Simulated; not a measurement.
MoN in space group P6_3mc (No. 186; N on 2b, Mo on 2a, Mo on 6c, N on 6c) is relaxed with the unnamed program at the LDA level (PAW). What lattice parameters of the conventional cell result?

a = 5.652 Å, c = 5.588 Å.

Give the free coordinates with the occupied sites.

In one choice of origin and axes:

| atom | site | symmetry | x | y | z |
|---|---|---|---|---|---|
| N | 2b | 3m. | 0.6667 | 0.3333 | 0.3240 |
| Mo | 2a | 3m. | 0.0000 | 0.0000 | 0.0609 |
| Mo | 6c | .m. | 0.5099 | 0.0198 | 0.0546 |
| N | 6c | .m. | 0.1666 | 0.3331 | 0.2998 |

Is it a metal or does it have a gap at this level?

No gap at this level.

The workflow started from an entry of the Crystallography Open Database (COD). Whether it is the stable phase at ambient conditions was not checked. The cell was relaxed with LDA under the symmetry of its start; whether a distortion lowers the energy is not shown. No spin polarisation was allowed. Scalar-relativistic: spin–orbit coupling is off unless named, which matters more the heavier the elements.

Potentials: the later of the program's two PAW sets.
